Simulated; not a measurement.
**How far is this ZrP2 from the hull?**

These are results of DFT PBE, scalar-relativistic, plane waves, PAW, not measurements. All cells share a 420 eV cutoff and Γ-centred k meshes spaced at most about 0.3 Å⁻¹ (about 0.25 or finer for metals, 2π included). No spin polarisation.

Energies over the elements count from the elements' standard structures at the same level, with no fitted energy shifts. The references include black phosphorus.

Temperature and zero-point effects are left out. The reference form of P is held partly by dispersion forces, which this level lacks.

The competitors are the elements and 4 reference phases of this chemical system (from databases or known types: Zr3P, Zr7P4, ZrP, ZrP2), relaxed at the same level; other known phases may be missing.

The candidate was reached from: Cu2Se type (F-43m).

```cif
data_structure
_symmetry_space_group_name_H-M 'F-43m'
_symmetry_Int_Tables_number 216
_cell_length_a 6.0829
_cell_length_b 6.0829
_cell_length_c 6.0829
_cell_angle_alpha 90.000
_cell_angle_beta 90.000
_cell_angle_gamma 90.000
_cell_volume 225.08
loop_
_atom_site_label
_atom_site_type_symbol
_atom_site_symmetry_multiplicity
_atom_site_Wyckoff_symbol
_atom_site_fract_x
_atom_site_fract_y
_atom_site_fract_z
_atom_site_occupancy
Zr1 Zr 4 a 0.00000 0.00000 0.00000 1
P1 P 4 c 0.25000 0.25000 0.25000 1
P2 P 4 b 0.50000 0.00000 0.00000 1
```

Question: Where does it stand against these competitors?

Answer: Not the lowest form: another structure of the same formula lies lower. Its formation energy is -0.261 eV/atom. The lowest competing phase at this composition is this:

```json
{"phase": "ZrP2", "space group": "Pnma (No. 62)", "source": "Materials Project", "share of atoms": "1.0000", "ΔE_f (eV/atom)": "-1.018"}
```

The candidate lies 0.76 eV/atom above this phase. The candidate matches no cell in the subsets of the Crystallography Open Database and the Materials Project at hand. A phase this far over the hull is unlikely to be made. Shaken at random and relaxed again it fell by 0.52 eV/atom, so it probably isn't a firm minimum.
